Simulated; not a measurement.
Data sheet: TaTe (DFT)

TaTe:
```xyz
2
Lattice="3.3774 0.0000 0.0000 0.0000 3.3774 0.0000 0.0000 0.0000 3.3774" Properties=species:S:1:pos:R:3 pbc="T T T"
Ta     0.0000     0.0000     0.0000
Te     1.6887     1.6887     1.6887
```

Space group Pm-3m (No. 221), CsCl type; conventional cell a = b = c = 3.377 Å, α = β = γ = 90.00°.

Method: plane-wave PAW PBEsol. Structure relaxed to zero pressure with the same functional. Other levels are named where they apply.

Cell and energy:

```json
{
 "volume_per_atom": "19.26 Å³",
 "density": "13.30 g/cm³",
 "Formation energy from the elements (no fitted shifts)": "0.098 eV/atom"
}
```

Electronic structure:

```json
{
 "electronic_character": "metallic (no gap)",
 "Density of states at the Fermi level": "1.1 states/eV per atom (mean over ±0.08 eV)",
 "Gap with spin–orbit coupling": "none (metallic)"
}
```

Mechanics:

```json
{
  "Bulk modulus (Birch–Murnaghan fit)": "161 GPa",
  "Pressure derivative B′": "4.6",
  "Elastic constants (relaxed ions, GPa)": "C11 = 273, C12 = 104, C44 = 103",
  "mechanical_stability": "stable (all eigenvalues of C positive)",
  "hill_bulk_and_shear_moduli": "161 and 95.2 GPa",
  "Young's modulus": "238 GPa",
  "Poisson's ratio": "0.25",
  "debye_temperature_from_the_elastic_constants": "330 K"
}
```

Phonons:

```json
{
  "highest_zone_centre_frequency": "133 cm^-1",
  "zone_centre_stability": "no imaginary mode at Γ"
}
```

The start of the workflow was typed in or built on a structure type; neither database checked (COD, Materials Project) lists it. Its standing as an ambient phase is unchecked. The cell was relaxed with PBEsol under the symmetry of its start. The run is not spin-polarised. With an odd number of electrons in the cell and no spin polarisation, the count alone makes it a metal. As this level gives no gap, shear constants depend on the k-mesh and smearing (Fermi–Dirac, 0.1 eV here). As this level gives no gap, phonon frequencies hold no LO–TO term and depend on the k-mesh and smearing (Fermi–Dirac, 0.1 eV here). On the denser mesh and wider smearing of the elastic run this cell carries a stress of 0.3 GPa. The references are the lowest solids computed at this level, not always the standard phases. Scalar-relativistic: spin–orbit coupling is off unless named, which matters more the heavier the elements.

Potentials: the earlier of the program's two PAW sets. The files were generated under PBE; for other functionals the program regenerates the frozen cores, and for LDA and PBEsol the local potential too.
